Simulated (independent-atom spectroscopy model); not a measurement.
## X-ray reflectivity of SiC / Ti / GaN

Calculated: specular X-ray reflectivity by Parratt recursion with Névot-Croce roughness and Henke factors; no beam divergence or background; θ is the grazing angle of incidence, not 2θ. Photon energy 17479.3 eV; layers from the top.

| layer | density (g/cm³) | thickness (nm) | roughness of its top (nm) |
| --- | --- | --- | --- |
| SiC | 2.8 | 4.8 | 0.87 |
| Ti | 3.93 | 3.96 | 0.37 |
| GaN | 6.15 | substrate | 0.41 |

```csv
θ (°),log₁₀ R
0.1,-0.01
0.15,-0.14
0.2,-2.26
0.25,-2.24
0.3,-2.84
0.35,-4.80
0.4,-3.61
0.45,-3.39
0.5,-3.60
0.55,-4.12
0.6,-4.77
0.65,-4.80
0.7,-4.88
0.75,-5.34
0.8,-6.23
0.85,-5.78
0.9,-5.51
0.95,-5.53
1,-5.66
1.05,-5.83
1.1,-6.02
1.15,-6.28
1.2,-6.68
1.25,-7.24
1.3,-7.63
1.35,-7.40
1.4,-7.21
1.45,-7.15
1.5,-7.19
1.55,-7.32
1.6,-7.52
1.65,-7.81
1.7,-8.23
1.75,-8.84
```

The reflectivity stays below one half from 0.2° on. Away from its ends the grid shows 4 minima deeper than 0.02 in log₁₀ R, and log₁₀ R is -8.8 at 1.75°.
